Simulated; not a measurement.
An input:

Input:
```yaml
crystal:
  lattice:
    - [3.2722288285, -2.0640071823, 0.0]
    - [3.2722288285, 2.0640071823, 0.0]
    - [0.0, 0.0, 8.2848805423]
  atoms:
    - { symbol: Cl, position: [0.881246576, 0.118753424, 0.605972927] }
    - { symbol: Cl, position: [0.118753424, 0.881246576, 0.394027073] }
    - { symbol: Cl, position: [0.618753424, 0.381246576, 0.105972927] }
    - { symbol: Cl, position: [0.381246576, 0.618753424, 0.894027073] }
kpoints:
  mp_grid: { grid: [8, 8, 4] }
hamiltonian:
  xc: r2scan
  pseudopotentials: { kind: paw }
scf:
  occupations: { method: gaussian, width: 0.01 }
relax:
  f_tol: 0.002
  max_steps: 60
  cell: { stress_tol: 0.008 }
output: { eigenvalues: true }
```

Task: How many symmetry operations and irreducible k-points will the run report?

Result: 8 operations, 63 of 256 k-points.

Task: With a cutoff of 500 eV, how many plane waves at Γ?

Result: 2819.

It took around 60 core-seconds (rough) on shared server cores.

Space group Cmce (molecular I2 type). The cell was relaxed with r²SCAN under the symmetry of its start. The substance is a gas or liquid at ambient conditions; this is its low-temperature solid. A crystal of weakly bound molecules computed without a dispersion correction: the cell and the soft elastic constants depend strongly on that.

Potentials: the later of the program's two PAW sets.

The program is a plane-wave DFT code.
